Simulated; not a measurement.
# Formation energy of antiCdI2-structured Pa2S

Method: PBEsol, scalar-relativistic; collinear spin; PAW, 420 eV, 10×10×6 k-mesh, Gaussian smearing of 0.05 eV. The datasets are the program's generated set soft_2.

The structure was built from a prototype; whether the compound forms in it isn't claimed.

It takes space group P-3m1 (No. 164, trigonal). Conventional cell: a = 3.463 Å, b = 3.463 Å, c = 6.585 Å, α = 90.00°, β = 90.00°, γ = 120.00°. Pa (site symmetry 3m) has 3 S at 2.71 Å as nearest neighbours. Around S (site symmetry -3m) lie 6 Pa at 2.71 Å. (Neighbours are counted to 15 % beyond the shortest distance.)

The elements were computed in their standard states with the same datasets, cutoff and functional (metals past bismuth relaxed, though not below 94.5 % of their measured volumes, the rest of the way estimated from pressure and bulk modulus). Total energies depend on the potentials used, so only differences within one code and one set of settings carry meaning.

Energy of the relaxed cell (3 atoms, smearing extrapolated to zero): -27820.692 eV. Elements, in eV/atom: Pa -13466.883, S -884.892.

Q: What is the formation energy?

A: [-27820.692 − (2 × -13466.883 + 1 × -884.892)] / 3 = -0.68 eV/atom, or -65 kJ per mole of atoms.

The value is for 0 K, without zero-point energy. Uncorrected semilocal values for oxides, chalcogenides and halides often miss by tenths of an eV an atom. A negative value shows stability against the elements alone, not against other compounds or structures.

Spin–orbit coupling, which matters for such heavy elements, is left out. The run wasn't fully tested for a lower electronic state. The starting moments died out; a magnetic state reached from other starts isn't excluded.

A run of the calculation behind this (3 atoms in its input, 3 SCF iterations) took 25 s (wall time) on 4 threads (processor not recorded). The program was a development build.
